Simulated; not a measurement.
MoC:
```yaml
crystal:
  lattice:
    - [4.17147, 0.00000, 0.00000]
    - [0.00000, 4.17147, 0.00000]
    - [0.00000, 0.00000, 4.17147]
  atoms:
    - { symbol: Mo, position: [0.00000, 0.50000, 0.50000] }
    - { symbol: Mo, position: [0.50000, 0.00000, 0.50000] }
    - { symbol: Mo, position: [0.50000, 0.50000, 0.00000] }
    - { symbol: C, position: [0.50000, 0.00000, 0.00000] }
    - { symbol: C, position: [0.00000, 0.50000, 0.00000] }
    - { symbol: C, position: [0.00000, 0.00000, 0.50000] }
```

Relaxed with PBEsol.

Question: Decompose the optical modes at the zone centre into irreducible representations, and say which are infrared and Raman allowed.

Answer: Point group m-3m: Γ_opt = 3T1u + 2T2u. Infrared: T1u. Raman: none.

Question: Assign frequencies (DFPT, plane-wave PAW PBEsol).

Answer: T1u 31i, T2u 150, T1u 218, T2u 544, T1u 550 cm⁻¹.

Space group Pm-3m. The start of the workflow was typed in or built on a structure type; neither database checked (COD, Materials Project) lists it. Its standing as an ambient phase is unchecked. The PBEsol relaxation kept the symmetry of its start; phonons show weakly imaginary modes. No spin polarisation was allowed. Its formation energy is positive at this level, so the cell may be metastable or incomplete. As this level gives no gap, phonon frequencies hold no LO–TO term and depend on the k-mesh and smearing (Fermi–Dirac, 0.1 eV here).

Potentials: the earlier of the program's two PAW sets. The files were generated under PBE; for other functionals the program regenerates the frozen cores, and for LDA and PBEsol the local potential too.
